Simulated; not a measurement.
Co:
```cif
data_Co2
_chemical_formula_sum 'Co2'
_space_group_name_H-M_alt 'P 1'
_space_group_IT_number 1
_cell_length_a 2.45593
_cell_length_b 2.45593
_cell_length_c 3.96777
_cell_angle_alpha 90.000
_cell_angle_beta 90.000
_cell_angle_gamma 120.000
loop_
_space_group_symop_operation_xyz
  'x, y, z'
loop_
_atom_site_label
_atom_site_type_symbol
_atom_site_fract_x
_atom_site_fract_y
_atom_site_fract_z
_atom_site_occupancy
Co1 Co 0.33333 0.66667 0.75000 1
Co2 Co 0.66667 0.33333 0.25000 1
```
Starting moments (μB, in the order of the atoms Co Co): 1.6 1.6.

Relaxed with PBEsol.

### Question
Which orbitals make up the states near the Fermi level in plane-wave PAW PBEsol?

### Answer
Within 0.5 eV of the Fermi level: Co 3d 92 %. Projections are on Löwdin-orthogonalised atomic valence shells; empty p or d shells of many metals are not among them.

### Question
Tabulate the density of states.

### Answer
States/eV per cell of 2 atoms, in 0.25 eV bins, energy from the Fermi level.

| E (eV) | total | Co 3d | Co 4s |
|---|---|---|---|
| -7.85 | 0.17 | 0.00 | 0.16 |
| -7.60 | 0.19 | 0.00 | 0.18 |
| -7.35 | 0.21 | 0.01 | 0.20 |
| -7.10 | 0.23 | 0.01 | 0.22 |
| -6.85 | 0.26 | 0.02 | 0.23 |
| -6.60 | 0.29 | 0.03 | 0.25 |
| -6.35 | 0.33 | 0.04 | 0.28 |
| -6.10 | 0.37 | 0.06 | 0.30 |
| -5.85 | 0.44 | 0.10 | 0.33 |
| -5.60 | 0.57 | 0.18 | 0.37 |
| -5.35 | 1.07 | 0.61 | 0.45 |
| -5.10 | 1.27 | 0.81 | 0.44 |
| -4.85 | 1.67 | 1.22 | 0.43 |
| -4.60 | 2.14 | 1.70 | 0.40 |
| -4.35 | 2.25 | 1.82 | 0.38 |
| -4.10 | 2.30 | 1.93 | 0.32 |
| -3.85 | 2.56 | 2.24 | 0.25 |
| -3.60 | 3.13 | 2.81 | 0.24 |
| -3.35 | 2.93 | 2.66 | 0.18 |
| -3.10 | 2.44 | 2.25 | 0.10 |
| -2.85 | 3.97 | 3.74 | 0.12 |
| -2.60 | 4.03 | 3.78 | 0.12 |
| -2.35 | 4.91 | 4.57 | 0.15 |
| -2.10 | 3.83 | 3.57 | 0.13 |
| -1.85 | 2.62 | 2.47 | 0.07 |
| -1.60 | 3.20 | 3.03 | 0.08 |
| -1.35 | 3.90 | 3.72 | 0.08 |
| -1.10 | 4.10 | 3.90 | 0.09 |
| -0.85 | 5.18 | 4.97 | 0.10 |
| -0.60 | 6.62 | 6.41 | 0.11 |
| -0.35 | 2.72 | 2.55 | 0.10 |
| -0.10 | 1.69 | 1.53 | 0.10 |
| 0.15 | 1.64 | 1.48 | 0.10 |
| 0.40 | 1.63 | 1.47 | 0.11 |
| 0.65 | 1.81 | 1.63 | 0.12 |
| 0.90 | 2.51 | 2.31 | 0.13 |
| 1.15 | 3.76 | 3.53 | 0.15 |
| 1.40 | 2.79 | 2.55 | 0.17 |
| 1.65 | 0.72 | 0.46 | 0.17 |
| 1.90 | 0.66 | 0.38 | 0.18 |
| 2.15 | 0.63 | 0.33 | 0.18 |
| 2.40 | 0.60 | 0.29 | 0.18 |
| 2.65 | 0.57 | 0.25 | 0.18 |
| 2.90 | 0.53 | 0.20 | 0.17 |
| 3.15 | 0.51 | 0.18 | 0.17 |
| 3.40 | 0.49 | 0.15 | 0.16 |
| 3.65 | 0.49 | 0.14 | 0.16 |
| 3.90 | 0.47 | 0.12 | 0.15 |
| 4.15 | 0.46 | 0.11 | 0.14 |
| 4.40 | 0.44 | 0.10 | 0.13 |
| 4.65 | 0.44 | 0.09 | 0.13 |

Space group P6_3/mmc (hcp (Mg type)). The PBEsol relaxation kept the symmetry of its start. Spin order of the final state: ferromagnetic, chosen from 5 collinear starts compared on coarse meshes (ties went to the first, and starts can fall back to one state), not a proven ground state. Textbook magnetic order: ferromagnetic.

Potentials: the earlier of the program's two PAW sets. The files were generated under PBE; for other functionals the program regenerates the frozen cores, and for LDA and PBEsol the local potential too.
